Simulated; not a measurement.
The relaxed structure here is a generated cell of Sb: the first start was made by placing the elements on the sites of a structure type, and the end was not matched to a known phase here, so it may be hypothetical. Known forms of Sb include space group No. 166.

A relaxed structure of Sb. Space group I4/mmm (No. 139). These are r2SCAN (plane waves to 500 eV, PAW, scalar-relativistic) values and carry that method's errors.

Space group I4/mmm (No. 139); a = b = 4.3895 Å, c = 6.3515 Å, α = β = γ = 90.00°

```csv
atom,site,symmetry,x,y,z
Sb,4e,4mm,0.0000,0.0000,0.2243
```
(The calculation used a cell of 2 atoms; values per cell refer to that cell.)

- Volume per atom: 30.59 Å³
- Density: 6.61 g/cm³
- Band gap: no gap (metallic)
- Density of states at the Fermi level: about 0.14 states/eV/atom (0.05 eV Fermi–Dirac broadening, 15×15×15 k-mesh)
- Shortest distances: Sb–Sb 2.85 Å
- k-mesh: 15×15×15

No spin polarisation in the result.

The run could not lose the symmetry of its start, so the end can be a saddle point.

It was reached from a disturbed copy of a Pm-3m (No. 221) cell (simple cubic type), against which it lies -0.04 eV/atom.
